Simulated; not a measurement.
A starting guess for Pt3W:

```yaml
crystal:
  lattice:
    - [3.88002, 0.00000, 0.00000]
    - [0.00000, 3.88002, 0.00000]
    - [0.00000, 0.00000, 3.88002]
  atoms:
    - { symbol: Pt, position: [0.00000, 0.50000, 0.50000] }
    - { symbol: Pt, position: [0.50000, 0.50000, 0.00000] }
    - { symbol: Pt, position: [0.50000, 0.00000, 0.50000] }
    - { symbol: W, position: [0.00000, 0.00000, 0.00000] }
```

Q: What pressure does r²SCAN (plane waves, PAW) find here?

A: 15.7 GPa.

Q: Cell and atoms are relaxed under the start's symmetry. What changes?

A: The volume grows by 4.8 % and the energy changes by -33 meV/atom; space group Pm-3m. Structure at the end of this first relaxation, on a coarse k-mesh:
```yaml
crystal:
  lattice:
    - [3.94123, 0.00000, 0.00000]
    - [0.00000, 3.94123, 0.00000]
    - [0.00000, 0.00000, 3.94123]
  atoms:
    - { symbol: Pt, position: [0.00000, 0.50000, 0.50000] }
    - { symbol: Pt, position: [0.50000, 0.50000, 0.00000] }
    - { symbol: Pt, position: [0.50000, 0.00000, 0.50000] }
    - { symbol: W, position: [0.00000, 0.00000, 0.00000] }
```

A made-up cell: these elements were put on the sites of a structure type; neither database checked (COD, Materials Project) lists it. Its standing as an ambient phase is unchecked. Symmetry was held in the r²SCAN relaxation; its stability against distortions is not shown here. The run is not spin-polarised. Spin–orbit coupling is left out wherever it is not named.

Potentials: the earlier of the program's two PAW sets. The files were generated under PBE; for other functionals the program regenerates the frozen cores, and for LDA and PBEsol the local potential too.
